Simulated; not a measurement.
# Hypothetical BiB (zinc blende), scan of one atom of the cell

Starting cell, hypothetical BiB (zinc blende):

```xyz
4
Lattice="0.0000 5.4905 5.4905 2.7452 0.0000 2.7452 2.7452 2.7452 0.0000" Properties=species:S:1:pos:R:3 pbc="T T T"
Bi     4.1179     4.1179     4.1179
Bi     4.1179     6.8631     6.8631
B      0.0000     0.0000     0.0000
B      0.0000     2.7452     2.7452
```

Scan: atom 4 (B, nearest neighbour Bi at 2.377 Å; its periodic images, 3.9 Å or more away, move with it) is displaced along Cartesian [111], direction (0.577, 0.577, 0.577) in Cartesian axes, by s. The other atoms stay.

Calculation: r2SCAN (plane waves to 500 eV, PAW, scalar-relativistic). k mesh 4×8×8 (Γ-centred), Fermi-Dirac smearing 0.05 eV. E stands for the smeared free energy. Compression counts positive. Left out: 1 of 11 points, with atoms too close for the PAW data. As the smearing reaches across the gap at some points, energies and forces of such displacements shift with the k mesh and the smearing. F∥ is the force on the atom along that direction. F⊥ is the part of the force across the line. BiB was placed on the zincblende prototype; in this space group it isn't among the measured cells at hand, so it is a hypothetical phase, unless it forms under other conditions. BiB was relaxed with its symmetry unable to fall. Spin-orbit coupling is left out, though Bi is heavy. The zero of ΔE is the undisplaced structure.

```json
[
 {"s (Å)": "-0.568", "ΔE (meV/cell)": "2955", "F∥ (eV/Å)": "13.726", "P (GPa)": "10.6", "|F⊥| (eV/Å)": "0.322"},
 {"s (Å)": "-0.426", "ΔE (meV/cell)": "1431", "F∥ (eV/Å)": "8.147", "P (GPa)": "5.1", "|F⊥| (eV/Å)": "0.219"},
 {"s (Å)": "-0.284", "ΔE (meV/cell)": "554", "F∥ (eV/Å)": "4.428", "P (GPa)": "1.9", "|F⊥| (eV/Å)": "0.103"},
 {"s (Å)": "-0.142", "ΔE (meV/cell)": "121", "F∥ (eV/Å)": "1.823", "P (GPa)": "0.4", "|F⊥| (eV/Å)": "0.042"},
 {"s (Å)": "0.000", "ΔE (meV/cell)": "0", "F∥ (eV/Å)": "0.000", "P (GPa)": "-0.1", "|F⊥| (eV/Å)": "0.000"},
 {"s (Å)": "0.142", "ΔE (meV/cell)": "92", "F∥ (eV/Å)": "-1.194", "P (GPa)": "0.3", "|F⊥| (eV/Å)": "0.038"},
 {"s (Å)": "0.284", "ΔE (meV/cell)": "315", "F∥ (eV/Å)": "-1.859", "P (GPa)": "1.0", "|F⊥| (eV/Å)": "0.083"},
 {"s (Å)": "0.426", "ΔE (meV/cell)": "601", "F∥ (eV/Å)": "-2.094", "P (GPa)": "1.9", "|F⊥| (eV/Å)": "0.147"},
 {"s (Å)": "0.568", "ΔE (meV/cell)": "896", "F∥ (eV/Å)": "-2.021", "P (GPa)": "2.6", "|F⊥| (eV/Å)": "0.211"},
 {"s (Å)": "0.710", "ΔE (meV/cell)": "1168", "F∥ (eV/Å)": "-1.791", "P (GPa)": "3.0", "|F⊥| (eV/Å)": "0.285"}
]
```

Derived quantities:

| Quantity | Value |
|---|---|
| Energy at s = 0.710 Å | 1168 meV/cell |
| Force along the line at s = -0.568 Å | 13.7 eV/Å |
| Symmetry of the curve | not even: the negative side lies higher at ±0.568 Å |
| Shape of the curve | a single well with its minimum at or next to zero displacement |
| Force constant k = d²E/ds² at s = 0 (finite differences) | 10.5 eV/Å² |
| Harmonic estimate at the end of the scan | ½ks² = 2641 meV/cell against the computed 1168 meV/cell, so the well is softer than harmonic there |

(A displaced cell: forces are minus the slopes of the energy, force constants its curvatures, and phonons follow from these.)
